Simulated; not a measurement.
InP in space group P6_3mc (No. 186; In on 2b, P on 2b, In on 2a, P on 2a), PBEsol (plane waves, PAW). The conduction-band minimum lies at Γ, with 1 equivalent valley. Second derivatives d²E/dk² of the lowest band at one valley (eV·Å²), along Cartesian directions:

```csv
direction,d²E/dk²
[100],153.7
[010],153.7
[001],159.5
[110],153.7
[101],156.7
[011],156.7
```

Q: Find the principal effective masses, the density-of-states mass and the conductivity mass.

A: Off-diagonal terms follow from H_xy = H[110] − (H_xx + H_yy)/2, and m*/mₑ = 7.620 eV·Å² over each eigenvalue: 0.048, 0.050, 0.050. One valley's DOS mass (m₁m₂m₃)^(1/3) = 0.049, conductivity mass 3/(Σ 1/mᵢ) = 0.049 mₑ.

Q: What effective density of states Nc follows at 300 K for parabolic valleys?

A: Nc = 2.509e19 × 1 × (0.049)^(3/2) ≈ 2.7e17 cm⁻³.

The start of the workflow was typed in or built on a structure type; the Crystallography Open Database copy checked does not list it. It is not the phase usual at ambient conditions (space group No. 216). The cell was relaxed with PBEsol under the symmetry of its start; its stability against distortions is not shown here. Spin–orbit coupling is left out wherever it is not named.

Potentials: the earlier of the program's two PAW sets. The files were generated under PBE; for other functionals the program regenerates the frozen cores, and for LDA and PBEsol the local potential too.

Edges and masses are those of Kohn–Sham bands, whose gap is no quasiparticle gap.
